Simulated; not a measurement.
Problem. TiAl3 in space group I4/mmm (No. 139; Ti on 2a, Al on 2b, Al on 4d) is relaxed with plane-wave PAW PBE. What lattice parameters of the conventional cell result?

Solution. a = 3.845 Å, c = 8.622 Å.

Symmetry was held in the PBE relaxation; of distortions, only those at the zone centre were tested. The run is not spin-polarised. Axis ratios of metals converge slowly with the k-mesh, so a and c are less sure than the volume.

Potentials: the later of the program's two PAW sets.
